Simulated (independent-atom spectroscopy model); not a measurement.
Photoelectron survey of Nb₃Tl

Material: Nb₃Tl, density 10.796 g/cm³ (from a cell in the Crystallography Open Database). Simulated survey. Each area is atoms × Dirac-Hartree-Slater cross section × dipole angular factor (unpolarised light) × TPP-2M mean free path, with flat transmission and tabulated elemental binding energies, so there are no chemical shifts. The TPP-2M gap parameter is set to 0, which shortens the paths if the solid is an insulator. At this photon energy non-dipole terms are ignored and TPP-2M is extrapolated. Listed are full shells bound by more than 14 eV, with kinetic energy above 150 eV and area above 1 % of the strongest (a doublet is listed only if both partners pass the cuts on binding and kinetic energy, and then whole if its stronger partner passes 1 %); Auger lines and the 2s levels of N, O and F are left out, and shallow levels are bands in real solids.

Conditions: photon energy 2984.3 eV, 90° between source and analyser.

```tsv
binding energy (eV)	assignment	relative intensity
30.8	Nb 4p3/2	5.6
32.6	Nb 4p1/2	3.0
56.4	Nb 4s	4.1
73.5	Tl 5p3/2	4.5
94.6	Tl 5p1/2	2.2
117.8	Tl 4f7/2	11.9
122.2	Tl 4f5/2	9.5
136.0	Tl 5s	2.0
202.3	Nb 3d5/2	14.3
205.0	Nb 3d3/2	10.0
360.6	Nb 3p3/2	37.3
376.1	Nb 3p1/2	19.7
385.0	Tl 4d5/2	30.8
405.7	Tl 4d3/2	22.0
466.6	Nb 3s	21.2
609.5	Tl 4p3/2	20.4
720.5	Tl 4p1/2	8.8
846.2	Tl 4s	7.0
2371.0	Nb 2p3/2	100.0
2389.0	Tl 3d5/2	60.4
2465.0	Nb 2p1/2	47.0
2485.0	Tl 3d3/2	36.7
2698.0	Nb 2s	21.5
```

Q: How do the shares of the listed intensity compare with the atomic fractions?

A: Nb: 56.8 % of the intensity, 75.0 % of the atoms; Tl: 43.2 % of the intensity, 25.0 % of the atoms. Subshell cross sections and mean free paths differ from peak to peak.
